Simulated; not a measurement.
MgO:
```xyz
16
Lattice="1.4803 0.8547 19.7468 -1.4803 0.8547 19.7468 0.0000 -1.7093 19.7468" Properties=species:S:1:pos:R:3 pbc="T T T"
Mg     0.0000     0.0000    22.2528
Mg     0.0000     0.0000    36.9877
Mg     0.0000     0.0000    46.9364
Mg     0.0000     0.0000    12.3041
Mg     0.0000     0.0000    54.2282
Mg     0.0000     0.0000     5.0123
Mg     0.0000     0.0000    29.6202
Mg     0.0000     0.0000     0.0000
O      0.0000     0.0000     8.6581
O      0.0000     0.0000    50.5824
O      0.0000     0.0000    25.9744
O      0.0000     0.0000    33.2661
O      0.0000     0.0000    18.5350
O      0.0000     0.0000    40.7055
O      0.0000     0.0000    15.9464
O      0.0000     0.0000    43.2941
```

Relaxed with r²SCAN. Special points in fractions of this cell's reciprocal vectors: Γ (0.000, 0.000, 0.000); T (0.500, 0.500, 0.500); H2 (0.832, 0.168, 0.500); H0 (0.500, -0.168, 0.168); L (0.500, 0.000, 0.000); S0 (0.334, -0.334, 0.000); S2 (0.666, 0.000, 0.334); F (0.500, 0.000, 0.500).

List the band energies nearest the valence-band maximum at these points for r²SCAN (plane waves, PAW).

In eV from the valence-band maximum; about four levels below and three above (degenerate sets whole), none deeper than 8.9 eV; points with the same levels are listed once.

| k | below | above |
|---|---|---|
| Γ | -0.14 -0.14 -0.13 -0.13 -0.02 -0.02 -0.01 | 4.99 5.80 6.31 |
| T | -0.07 -0.07 -0.04 -0.04 | 5.05 5.61 6.57 |
| H2 | -1.20 -1.19 -1.15 -0.51 -0.50 | 8.38 8.59 11.41 |
| L | -0.78 -0.74 -0.66 -0.47 | 7.33 7.56 9.23 |
| S0 | -1.20 -1.19 -1.15 -0.50 -0.50 | 8.38 8.59 11.41 |
| F | -0.83 -0.73 -0.73 -0.43 | 7.32 7.57 9.25 |

Space group R-3m. The first step of the workflow began from a Materials Project structure, measured or hypothetical; the Crystallography Open Database copy checked does not list it. It is not the phase usual at ambient conditions (space group No. 225). The cell was relaxed with r²SCAN under the symmetry of its start; its stability against distortions is not shown here.

Potentials: the later of the program's two PAW sets.
